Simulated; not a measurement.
## C, first-principles data

C:
```xyz
8
Lattice="2.3054 4.5741 0.0000 -2.3054 4.5741 0.0000 -1.5535 0.0000 3.2449" Properties=species:S:1:pos:R:3 pbc="T T T"
C     -0.7868     7.3584     1.4553
C     -0.7668     1.7898     1.7896
C      0.0100     7.3584     0.1671
C     -1.5635     1.7898     3.0778
C     -2.4622     3.0309     2.8513
C      0.9086     6.1173     0.3936
C      0.1319     3.0309     2.0161
C     -1.6854     6.1173     1.2288
```

Space group C2/c (No. 15); conventional cell a = 4.611 Å, b = 9.148 Å, c = 3.598 Å, α = 90.00°, β = 115.58°, γ = 90.00°.

Method: plane-wave PAW PBEsol. The cell and atoms are relaxed at this level. Other levels are named where they apply.

Cell and energy:

```json
{
 "volume_per_atom": "8.55 Å³",
 "density": "2.33 g/cm³"
}
```

Electronic structure:

```json
{
  "band_gap": "0.17 eV (indirect)",
  "valence_band_maximum": "at Γ",
  "conduction_band_minimum": "off the standard path, at k = (0.203, -0.497, -0.422)",
  "smallest_direct_gap_on_the_standard_path": "1.03 eV",
  "electron_effective_mass": "0.38, 0.42, 2.3 mₑ (principal values)",
  "hole_effective_mass": "0.64 along x, 1.5 along z (mₑ)",
  "HSE06 gap on the PBEsol cell": "0.95 eV"
}
```

Mechanics:

```json
{
  "Elastic constants (relaxed ions, GPa)": "C11 = 351, C22 = 12.0, C33 = 623, C12 = 3.2, C13 = 80.1, C23 = 2.4, C44 = 2.1, C55 = 281, C66 = -1.9, C15 = -114, C25 = -0.2, C35 = -82.8, C46 = -2.1",
  "mechanical_stability": "unstable (C has a negative eigenvalue)"
}
```

Dielectric response:

```json
{
 "Electronic dielectric constant ε∞ (DFPT)": "8.02 (xx), 5.99 (yy), 8.50 (zz)"
}
```

Phonons:

```json
{
  "highest_zone_centre_frequency": "1315 cm⁻¹",
  "zone_centre_stability": "no imaginary mode at Γ",
  "dynamical_stability_on_the_path": "unstable, down to 29i cm⁻¹"
}
```

The start of the workflow was typed in or built on a structure type; neither database checked (COD, Materials Project) lists it. It is not the phase usual at ambient conditions (space group No. 194, 227). Symmetry was held in the PBEsol relaxation. The volume moved by 100 % from the start of the relaxation.

Potentials: the earlier of the program's two PAW sets. The files were generated under PBE; for other functionals the program regenerates the frozen cores, and for LDA and PBEsol the local potential too.
